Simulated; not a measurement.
# CdTe under compression: one row to predict

The cell was reached from a generator's guess, though it ends in a space group that the part of the Crystallography Open Database at hand lists for this formula.

Theory: DFT PBE, scalar-relativistic, plane waves, PAW. Cutoff 420 eV, Γ-centred 10×10×10 mesh (2-atom cell), Gaussian smearing of 0.02 eV, no spin polarisation.

```cif
data_structure
_symmetry_space_group_name_H-M 'F-43m'
_symmetry_Int_Tables_number 216
_cell_length_a 6.6195
_cell_length_b 6.6195
_cell_length_c 6.6195
_cell_angle_alpha 90.000
_cell_angle_beta 90.000
_cell_angle_gamma 90.000
_cell_volume 290.05
loop_
_atom_site_label
_atom_site_type_symbol
_atom_site_symmetry_multiplicity
_atom_site_Wyckoff_symbol
_atom_site_fract_x
_atom_site_fract_y
_atom_site_fract_z
_atom_site_occupancy
Cd1 Cd 4 b 0.50000 0.00000 0.00000 1
Te1 Te 4 c 0.25000 0.25000 0.25000 1
```

The cell was set to several volumes, with shape and atoms relaxed at each where symmetry leaves them free. Pressure is positive in compression, and energies count from the lowest row.

```csv
row,V (Å³/atom),P (GPa),ΔE (meV/atom),gap on mesh (eV)
1,31.905,6.06,72.5,0.97
2,32.993,4.12,38.1,0.87
3,34.081,?,?,?
4,35.169,1.13,3.7,0.67
5,36.256,-0.02,0.0,0.58
6,37.344,-0.98,3.5,0.50
7,38.432,-1.80,13.0,0.42
8,39.882,-2.68,33.4,0.31
```

Question: Find B = −V·ΔP/ΔV from rows 4 and 6 and from rows 1 and 2, and from the two its slope B′ and its value B0 at zero pressure.

Answer: Rows 4 and 6 give −(35.169 + 37.344)/2 × (-0.98 − (1.13))/(37.344 − 35.169) = 35.2 GPa at a mean pressure of 0.07 GPa. Rows 1 and 2 give −(31.905 + 32.993)/2 × (4.12 − (6.06))/(32.993 − 31.905) = 57.9 GPa at a mean pressure of 5.09 GPa. So B′ = (57.9 − 35.2)/(5.09 − (0.07)) = 4.52 and B0 = 35.2 − 4.52 × (0.07) = 34.9 GPa. A third-order Birch–Murnaghan fit to all the energies gives B0 = 35.1 GPa and B′ = 4.8.

Question: Estimate the pressure and energy of row 3.

Answer: From row 5, V0 = 36.256 × (1 + (-0.02)/34.9) = 36.235 Å³/atom. Murnaghan's form P = (B0/B′)·[(V0/V)^B′ − 1] gives (34.9/4.52) × [(36.235/34.081)^4.52 − 1] = 2.46 GPa; the computed pressure is 2.49 GPa, so the estimate is off by -0.03 GPa. The work of compression from row 4, with the mean of the two pressures, gives ΔE = 3.7 + (2.46 + 1.13)/2 × (35.169 − 34.081)/160.2 × 1000 = 15.9 meV/atom (1 eV/Å³ = 160.2 GPa); the computed value is 15.8 meV/atom.

Question: Fit the gap against pressure through the other rows and estimate it at the computed pressure of row 3.

Answer: Over the 7 rows the mean pressure is 0.8329 GPa and the mean gap is 0.617 eV. The sums of products of deviations are S_xx = 61.5 and S_xy = 4.533, so the slope is 4.533/61.5 = 0.07371 (r = 0.99, rms misfit 0.03 eV). At 2.49 GPa the line gives 0.617 + (0.07371) × (2.49 − 0.8329) = 0.74 eV. The computed value is 0.77 eV, so the line is off by -0.03 eV, no more than the largest miss among the fitted rows (0.05 eV).

These runs have no spin–orbit coupling, which can matter for Te. Kohn–Sham gaps at this level usually fall short of measured ones. The missing spin–orbit coupling can work the other way here. All volumes keep the k mesh of the relaxed cell. A later test with randomly moved atoms came back to the same energy, though modes that don't fit the test's cell weren't probed.

Wall times with 2 atoms in the input, where recorded: PBE fixed-volume relaxation (7 runs), 28 to 39 s each; PBE cell relaxation (2 runs), 27 to 68 s each. They ran on one thread of Arm Neoverse V1. Launch command: `dft run input.yaml --threads 1 --pin off --max-ram 2560MiB --backend cpu --events-out ev --progress --plain --runs-dir out`. This isn't a like-for-like benchmark. The hosts were shared with other jobs. The program was a development build.
